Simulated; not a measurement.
**Question.** CdTe (wurtzite, P6_3mc) is relaxed with plane-wave PAW PBEsol. What lattice parameters of the conventional cell result?

**Answer.** a = 4.583 Å, c = 7.515 Å.

**Question.** Is it a metal or does it have a gap at this level?

**Answer.** A gap of 0.69 eV, direct.

The workflow started from a Materials Project entry (that database holds measured and hypothetical structures alike); the Crystallography Open Database copy checked does not list it. It is not the phase usual at ambient conditions (space group No. 216). Symmetry was held in the PBEsol relaxation; its stability against distortions is not shown here. Spin–orbit coupling is left out wherever it is not named.

Potentials: the earlier of the program's two PAW sets. The files were generated under PBE; for other functionals the program regenerates the frozen cores, and for LDA and PBEsol the local potential too.
